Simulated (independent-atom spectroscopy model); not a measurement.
# X-ray reflectivity of AlAs / GaP / ZnO / Ru / SrTiO₃

Simulated: specular X-ray reflectivity by Parratt recursion with Névot-Croce roughness and Henke factors; no beam divergence or background; θ is the grazing angle of incidence, not 2θ. Photon energy 6930.3 eV; layers from the top.

```
 layer  density (g/cm³)  thickness (nm)  roughness of its top (nm)
  AlAs             3.48            17.3                       0.72
   GaP             3.55              41                       0.88
   ZnO             5.26            1.83                       0.61
    Ru            11.93            39.8                       0.61
SrTiO₃             5.12       substrate                       0.22
```

```
θ (°)  log₁₀ R
 0.06    -0.01
 0.07    -0.01
 0.08    -0.01
 0.09    -0.01
  0.1    -0.01
 0.11    -0.01
 0.12    -0.01
 0.13    -0.02
 0.14    -0.02
 0.15    -0.02
 0.16    -0.02
 0.17    -0.02
 0.18    -0.02
 0.19    -0.03
  0.2    -0.03
 0.21    -0.03
 0.22    -0.04
 0.23    -0.04
 0.24    -0.04
 0.25    -0.05
 0.26    -0.06
 0.27    -0.07
 0.28    -0.09
 0.29    -0.12
  0.3    -0.22
 0.31    -0.81
 0.32    -0.39
 0.33    -0.49
 0.34    -1.72
 0.35    -0.53
 0.36    -0.34
 0.37    -0.42
 0.38    -0.73
 0.39    -0.71
  0.4    -0.40
 0.41    -0.32
 0.42    -0.36
 0.43    -0.50
 0.44    -0.61
 0.45    -0.49
```

The reflectivity stays below one half from 0.31° on. Away from its ends the grid shows 4 minima deeper than 0.02 in log₁₀ R, and log₁₀ R is -0.5 at 0.45°.
